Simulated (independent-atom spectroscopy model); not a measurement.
## ZrTc₂: ion backscattering

Material: ZrTc₂, density 9.414 g/cm³ (from a cell in the Crystallography Open Database). Calculated for a thin film: kinematic factor at the mean atomic weight, Rutherford cross section in the laboratory frame with L'Ecuyer screening, area = atoms × cross section. Energy loss, isotope splitting and nuclear resonances are left out, resolution is ideal, and atoms about as light as the ion give no peak.

Conditions: 2 MeV ⁴He ions, scattering angle 165°.

```
energy (keV)  assignment  relative intensity  kinematic factor  cross section (b/sr)
        1683          Zr                43.3            0.8414                  2.12
        1703          Tc               100.0            0.8514                  2.45
```

Q: How do the shares of the listed intensity compare with the atomic fractions?

A: Tc: 69.8 % of the intensity, 66.7 % of the atoms; Zr: 30.2 % of the intensity, 33.3 % of the atoms. The Rutherford cross section grows roughly as Z².
